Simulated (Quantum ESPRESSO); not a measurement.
Ba2TaBiO6, space group Fm-3m (No. 225):

```xyz
10
Lattice="0.0000 4.3435 4.3435 4.3435 0.0000 4.3435 4.3435 4.3435 0.0000" Properties=species:S:1:pos:R:3 pbc="T T T"
Ba     2.1717     2.1717     2.1717
Ba     6.5152     6.5152     6.5152
Ta     4.3435     4.3435     4.3435
Bi     0.0000     0.0000     0.0000
O      6.3483     4.3435     4.3435
O      2.3387     4.3435     4.3435
O      4.3435     6.3483     4.3435
O      4.3435     2.3387     4.3435
O      4.3435     4.3435     6.3483
O      4.3435     4.3435     2.3387
```
The geometry is a computed Materials Project entry, not a measured one. It is Ba2TaBiO6 in Fm-3m; whether this form has been observed was not checked. Stability against distortions was not tested. The run has no spin polarisation.

```tsv
site	Wyckoff letter	site symmetry
Ba	c	-43m
Ta	b	m-3m
Bi	a	m-3m
O	e	4mm
```

Cores are frozen. Against all-electron runs on small test molecules, this scheme's |Vzz| missed by −2 to +6 % on O.

Problem. Where does symmetry force the field gradient to vanish or to be axial, and what does PBE PAW (JTH datasets; density from pw.x of a modified build of Quantum ESPRESSO, gradients reconstructed from it by a script) give?

Solution. 
| site | by symmetry | Vzz (a.u.) | η_Q |
|---|---|---|---|
| Ba | vanishes (cubic site) | 0 | – |
| Ta | vanishes (cubic site) | 0 | – |
| Bi | vanishes (cubic site) | 0 | – |
| O | axial, η = 0 (an axis of order 3 or more) | 0.191 | 0.00 |
